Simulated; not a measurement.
Sr2NbBiO6 — ⁸⁷Sr NMR of the central transition

Cell: a computed structure from the Materials Project (it need not be an observed phase).

Space group Pn-3:1 (No. 201); a = 8.5173 Å.

```
site  Wyckoff  site symmetry       x       y       z
 Sr1       2a            23.  0.5000  0.5000  0.5000
 Sr3       6d          222..  0.0000  0.0000  0.5000
  Nb       4b           .-3.  0.2500  0.2500  0.2500
  Bi       4c           .-3.  0.7500  0.7500  0.7500
   O      24h              1  0.2130  0.2969  0.4805
```

One atom of each set is listed.

Level of theory: DFT, PBE, plane waves and PAW, scalar-relativistic, 420 eV cutoff, Γ-centred 3×3×3 k-points, Fermi–Dirac smearing 0.02 eV.

⁸⁷Sr has I = 9/2 and Q = 305.0 mb (Pyykkö 2018); at 9.4 T its Larmor frequency is ν₀ = 17.4 MHz. Only the quadrupole interaction is simulated: positions count from each site's isotropic chemical shift, and shift anisotropy, dipolar and J coupling are left out, though they dominate static lines narrower than about 10 kHz.

(1) What does the ⁸⁷Sr spectrum (static powder) show for each site?

## Answers

(1) 

| site | first shell | C_Q (MHz) | η | P_Q (MHz) | δ_QIS (ppm) | breadth (kHz) |
| --- | --- | --- | --- | --- | --- | --- |
| Sr1 | 12 O at 3.00 Å | 0 | – | 0 | 0 | 0 |
| Sr3 | 4 O at 2.51 Å; also 4 O at 3.12 Å | 103 | 0.06 | 103 | -49111 | 4682 |

δ_QIS = −(ν_Q²/30ν₀²)[I(I+1) − 3/4](1 + η²/3) × 10⁶ ppm with ν_Q = 3|C_Q|/[2I(2I−1)]; it falls as 1/B₀² in ppm, and the breadth as 1/B₀ in kHz.

Sr1 sits on a cubic site, where every gradient vanishes.

With ν_Q/ν₀ up to 0.25, terms beyond second order are no longer negligible.

The largest force is 0.4 eV/Å, so the atoms aren't at the calculated equilibrium and relaxing them would move these values. Without spin–orbit coupling (the program notes it for Sr) the gradients can shift by some per cent, and by up to a factor of two, as the program warns.

Hardware: 1 thread of Intel Xeon Platinum 8488C (Sapphire Rapids) (x86_64; 64 cores open to the job, memory cap 2.5 GiB, no GPU), a shared host with a load of 0.6 a core. Wall time 48 s, CPU time 48 s, peak memory 1.4 GiB.
